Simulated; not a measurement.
# Relaxation: CsHO3

input.yaml:

```yaml
crystal:
  lattice:
    - [4.064073, 0.0, 0.0]
    - [0.0, 4.064073, 0.0]
    - [0.0, 0.0, 4.064073]
  atoms:
    - { symbol: Cs, position: [0.0, 0.0, 0.0] }
    - { symbol: H, position: [0.5, 0.5, 0.5] }
    - { symbol: O, position: [0.5, 0.5, 0.0] }
    - { symbol: O, position: [0.0, 0.5, 0.5] }
    - { symbol: O, position: [0.5, 0.0, 0.5] }
  symmetry: { tolerance: 0.0003 }
kpoints:
  mp_grid: { grid: [8, 8, 8], shift: [0, 0, 0] }
magnetization:
  spin_polarized: false
scf:
  occupations: { method: gaussian, width: 0.0601 }
  lower_state_search: "off"
hamiltonian:
  pseudopotentials: { kind: paw }
  xc: pbe
basis:
  ecutwfc: 420
  fft_grid_basis: typed
relax:
  max_steps: 80
  cell: { p_target: 0.0 }
  f_tol: 0.03
output:
  forces: true
  stress: true
  eigenvalues: true
  bader: true
  populations: true
  elf: true
  write_potential: true
  volumetric_format: npy
  dos:
    e_range: [-12, 8]
    de: 0.05
    projected: { site_lists: { Cs: [Cs], H: [H], O: [O] } }
checkpoint:
  read: saved_state
```

The command:

```bash
dft run input.yaml --threads 2 --pin off --max-ram 2560MiB --backend cpu --events-out ev --progress --plain --runs-dir out
```

Origin of the cell: a known structure type with other elements, at an estimated volume, so it need not be a known compound.

The saved state is a converged single point of the same cell.

Output (shortened):

```
Pseudopotentials: kind: paw
Pseudopotential: Cs, paw, valence charge 9, recommended cutoff 420 eV (normal), Cs.paw
Pseudopotential: H, paw, valence charge 1, recommended cutoff 420 eV (normal), H.paw
Pseudopotential: O, paw, valence charge 6, recommended cutoff 420 eV (normal), O.paw
Functional definition: PBE
  exchange = pbe_x(kappa = kappa, mu = beta*pi^2/3)
  correlation = pbe_c(beta = beta)
Crystal: 5 atoms, lattice volume = 67.125 Å³
Basis set: ecut = 420 eV, 1357 PW (Γ), exchange–correlation on 60×60×60 points (8 copies of the dense FFT grid, shifted against one another)
Bands: 19, of which v1, the nominal top of the filled ones, is band 14 counted from 1 (13 counted from 0)
Symmetry: 48 space group operations
[… 9 lines left out …]
Initial density: read from a saved state, or passed on in memory by an earlier SCF of this step, an earlier step, the calling program or the single point that the run made first
Functional: x = pbe(κ = 0.804, μ = 0.219515), c = pbe(β = 0.066725)
SCF iter   1: F=—  HF=-7376.294730 eV  Δρ=2.04e-3  dr2=1.51e-3
SCF iter   2: F=—  HF=-7376.295884 eV  Δρ=8.20e-4  dr2=2.59e-4
SCF iter   3: F=—  HF=-7376.296322 eV  Δρ=2.83e-4  dr2=4.85e-5
SCF iter   4: F=—  HF=-7376.296297 eV  Δρ=6.47e-5  dr2=2.19e-6
SCF iter   5: F=—  HF=-7376.296299 eV  Δρ=1.66e-5  dr2=1.10e-7
SCF iter   6: F=-7376.296299 eV  HF=-7376.296299 eV  Δρ=3.32e-6  dr2=7.91e-9
relax step   1: F+E_penalty+E_count = -7376.296299 eV  Δ(F+E_penalty+E_count) = +0.000e0 eV  max|allowed force component| = 0.0 eV/Å  Δτ_max = 0.0000 Å  P = -5.306 GPa  Ω = 67.125 Å³  (6 SCF […]
relax step   2: F+E_penalty+E_count = -7376.518663 eV  Δ(F+E_penalty+E_count) = -2.224e-1 eV  max|allowed force component| = 0.0 eV/Å  Δτ_max = 0.0000 Å  P = -0.347 GPa  Ω = 57.779 Å³  energy […]
relax step   3: F+E_penalty+E_count = -7376.521410 eV  Δ(F+E_penalty+E_count) = -2.747e-3 eV  max|allowed force component| = 0.0 eV/Å  Δτ_max = 0.0000 Å  P = +0.113 GPa  Ω = 57.222 Å³  energy […]
relax step   4: F+E_penalty+E_count = -7376.520886 eV  Δ(F+E_penalty+E_count) = +5.238e-4 eV  max|allowed force component| = 0.0 eV/Å  Δτ_max = 0.0000 Å  P = -0.002 GPa  Ω = 57.358 Å³  energy […]
relax step   5: F+E_penalty+E_count = -7376.504577 eV  Δ(F+E_penalty+E_count) = +1.631e-2 eV  max|allowed force component| = 0.0 eV/Å  Δτ_max = 0.0000 Å  P = -0.590 GPa  Ω = 57.358 Å³  stress off target by 5.90e-1 GPa […]
relax step   6: F+E_penalty+E_count = -7376.508605 eV  Δ(F+E_penalty+E_count) = -4.028e-3 eV  max|allowed force component| = 0.0 eV/Å  Δτ_max = 0.0000 Å  P = +0.053 GPa  Ω = 56.661 Å³  energy […]
relax step   7: F+E_penalty+E_count = -7376.508416 eV  Δ(F+E_penalty+E_count) = +1.891e-4 eV  max|allowed force component| = 0.0 eV/Å  Δτ_max = 0.0000 Å  P = +0.006 GPa  Ω = 56.710 Å³  energy […]
relax step   8: F+E_penalty+E_count = -7376.506017 eV  Δ(F+E_penalty+E_count) = +2.399e-3 eV  max|allowed force component| = 0.0 eV/Å  Δτ_max = 0.0000 Å  P = -0.046 GPa  Ω = 56.710 Å³  stress off target by 4.65e-2 GPa […]
SCF 8 converged in 6 iterations: F = -7376.506017 eV  dr2 = 6.18e-12
basis re-selected at this cell: Δ(F+E_penalty+E_count) = +2.399e-3 eV, ΔP = -0.052 GPa vs the last step (what re-selecting the basis moved, of the pressure what is left beyond the Pulay corre […]
SCF converged after 6 iterations
Free energy (F): -7376.506017 eV
Harris-Foulkes:  -7376.506017 eV  (|F-HF|=9.09e-13)
Internal energy: -7376.493369 eV  (E = F + TS)
E sigma→0 (E₀):  -7376.499693 eV
Entropy (-TS):   -0.012648 eV (-2.530 meV/atom)
Fermi energy:    6.050184 eV
--- Per-component energies (eV) ---
  E_band       = -18.208709
  E_kinetic    = 662.718968
  E_local      = -973.810291  (includes V_loc(G=0)·N_el)
  E_nonlocal   = 177.920084
  E_hartree    = 325.332323
  E_xc         = -398.802969
  E_vxc        = -413.122921  (∫ρ·V_xc dr)
  E_paw        = -5536.604018  (= ΣΔE_a)
  E_vpaw       = -122.585229  (= ΣTr[D̂ρ^β])
  E_aug_tail   = 0.006055  (compensation charges beyond the density's cutoff)
  E_ewald      = -1633.253521
  E_smearing   = -0.012648  (= −TS)
  Σ components = -7376.506017   (vs F -7376.506017, Δ=0.00e0)
--- Forces (eV/Å), atoms counted from 1 ---
  atom   1  Cs    -0.000000    -0.000000    -0.000000
  atom   2  H      0.000000     0.000000     0.000000
  atom   3  O      0.000000    -0.000000     0.000000
  atom   4  O      0.000000     0.000000    -0.000000
  atom   5  O      0.000000     0.000000    -0.000000
  max |Σ_I F_I| component: 0.0 eV/Å
--- Stress (GPa, compression-positive) ---
       -0.046459      -0.000000       0.000000
       -0.000000      -0.046459      -0.000000
        0.000000      -0.000000      -0.046459
  P = ⅓ Tr σ = -0.0465 GPa (-0.465 kbar)
--- Relaxed structure (6 steps of the walk, 6 accepted, 2 SCFs on fresh bases) ---
  F+E_penalty+E_count = -7376.506017 eV   max|allowed force component| = 0.0 eV/Å   (the final SCF, on the basis selected at the relaxed cell)
  cell:  # Å, volume = 56.7102 Å³
    - [3.841969, 0.0, 0.0]
    - [0.0, 3.841969, 0.0]
    - [0.0, 0.0, 3.841969]
  atoms:
    - { symbol: Cs, position: [0.0, 0.0, 0.0] }
    - { symbol: H, position: [0.500000, 0.500000, 0.500000] }
    - { symbol: O, position: [0.500000, 0.500000, 0.0] }
    - { symbol: O, position: [0.0, 0.500000, 0.500000] }
    - { symbol: O, position: [0.500000, 0.0, 0.500000] }
--- Löwdin populations: 5 sites ---
  site symbol       q [e]
     0     Cs      7.7130
     1      H      0.6366
     2      O      6.4902
     3      O      6.4902
     4      O      6.4902
  spilling = 0.006423 (of n_electrons = 28.000000)
--- Bader charges: 5 sites ---
  site symbol  charge [e]  shift [e]
     0     Cs      1.1711     0.0000
     1      H      0.4890     0.0000
     2      O     -0.5534     0.0000
     3      O     -0.5534     0.0000
     4      O     -0.5534     0.0000
  estimated error of the sums over rays = 1.5e-4 e
```

Before:

Space group Pm-3m (No. 221); the run's cell has a = 4.064 Å, b = 4.064 Å, c = 4.064 Å, α = 90.00°, β = 90.00°, γ = 90.00°. Shortest distances: H–O 2.03 Å, Cs–O 2.87 Å, O–O 2.87 Å, Cs–H 3.52 Å.

After:

Space group Pm-3m (No. 221); the run's cell has a = 3.842 Å, b = 3.842 Å, c = 3.842 Å, α = 90.00°, β = 90.00°, γ = 90.00°. Shortest distances: H–O 1.92 Å, Cs–O 2.72 Å, O–O 2.72 Å, Cs–H 3.33 Å.

| Item | Value |
| --- | --- |
| Free energy lowered by | 41.9 meV/atom |
| Volume change | -15.52 % |
| Final pressure | -0.05 GPa |
| Relaxation steps listed | 8 |
| Formation energy (elements under the same functional, gases as molecules, uncorrected) | 1.008 eV/atom |

Caveats: no spin, though holes on the anions or broken bonds may carry moments; the relaxation held the start's symmetry, so the end may be a saddle point.

Time: 9.6 s on 2 threads of AMD EPYC 9R45 96-Core Processor (Zen 5), on a shared host, peak memory 0.46 GiB, from a saved density.
